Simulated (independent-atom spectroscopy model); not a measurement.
## Sr₃Sn₂O₇: ion backscattering

Material: Sr₃Sn₂O₇, density 5.941 g/cm³ (from a DFT-relaxed cell). Simulated ion backscattering from a thin film (Rutherford cross sections with L'Ecuyer screening, mean atomic weights, no energy loss or resonances); ideal resolution, and atoms about as light as the ion give no peak.

Conditions: 2 MeV ⁴He ions, scattering angle 160°.

```csv
energy (keV),assignment,relative intensity,kinematic factor,cross section (b/sr)
742,O,8.0,0.3708,0.0780
1675,Sr,86.7,0.8375,1.97
1755,Sn,100.0,0.8773,3.40
```

Task: How do the shares of the listed intensity compare with the atomic fractions?

Result: Sn: 51.3 % of the intensity, 16.7 % of the atoms; Sr: 44.5 % of the intensity, 25.0 % of the atoms; O: 4.1 % of the intensity, 58.3 % of the atoms. The Rutherford cross section grows roughly as Z².
